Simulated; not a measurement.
Ti₂N (anti-rutile)

```
Ti2N
1.0
    4.86134     0.00000     0.00000
    0.00000     4.86134     0.00000
    0.00000     0.00000     2.97954
Ti N
4 2
Direct
  0.79698   0.20302   0.50000
  0.20302   0.79698   0.50000
  0.29698   0.29698   0.00000
  0.70302   0.70302   0.00000
  0.50000   0.50000   0.50000
  0.00000   0.00000   0.00000
```

Computed with LDA (plane waves to 420 eV, PAW, scalar-relativistic). Harmonic phonons by density-functional perturbation theory on a 10×10×16 k mesh, in cm⁻¹ and rounded to 5; i marks imaginary ones, q is in fractions of the reciprocal vectors of the cell shown, and the three acoustic modes at Γ are left out. Ti2N is run without spin polarisation. Ti2N was relaxed with its symmetry unable to fall.

Q: Does any mode at Γ, X = (0.5, 0.0, 0.0), M = (0.5, 0.5, 0.0), Z = (0.0, 0.0, 0.5) come out imaginary?

A: No imaginary mode at these points (lowest 80 cm⁻¹ at Γ); other wave vectors were not tested.

Q: Predict the phonon wavenumbers at Γ, X = (0.5, 0.0, 0.0), M = (0.5, 0.5, 0.0), Z = (0.0, 0.0, 0.5).

A: 
```json
[
 {"q": "Γ", "wavenumbers (cm⁻¹)": "80, 250, 270 (×2), 275, 285 (×2), 320, 425, 565 (×2), 635, 645 (×2), 675"},
 {"q": "X = (0.5, 0.0, 0.0)", "wavenumbers (cm⁻¹)": "145 (×2), 175 (×2), 235 (×2), 275 (×2), 280 (×2), 335 (×2), 560 (×2), 650 (×2), 655 (×2)"},
 {"q": "M = (0.5, 0.5, 0.0)", "wavenumbers (cm⁻¹)": "165 (×2), 195 (×2), 225 (×2), 235 (×2), 260 (×2), 380 (×2), 570 (×2), 635 (×2), 660 (×2)"},
 {"q": "Z = (0.0, 0.0, 0.5)", "wavenumbers (cm⁻¹)": "205 (×2), 220 (×2), 255 (×2), 265 (×2), 310 (×2), 370 (×2), 580 (×2), 615 (×2), 640 (×2)"}
]
```
